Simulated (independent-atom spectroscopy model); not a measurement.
Simulated microprobe data: single-scattering Monte Carlo (8000 tracks, Dirac elastic cross sections, Joy-Luo stopping), k-ratios against notional pure-element standards, absorption on the way out, no fluorescence or Coster-Kronig feeding. H to Be give no line.

Q: At 15 keV and take-off angle 40° a compound of density 6.473 g/cm³ gives the k-ratios Cd Lα 0.568, As Lα 0.280. It holds only these elements. What is its simplest formula?

A: The composition follows by iterating the matrix correction: CdAs, with mass fractions Cd 60.0 %, As 40.0 %. The matrix corrections, mass fraction over k-ratio, are Cd 1.06, As 1.43; the escaping fractions of the generated X-rays are Cd 0.85, As 0.49.

Run: 0.71 s of CPU time on 1 thread of Intel(R) Xeon(R) Processor @ 2.60GHz (shared host), peak memory 0.87 GiB. The time includes the standards where they had not yet been cached.
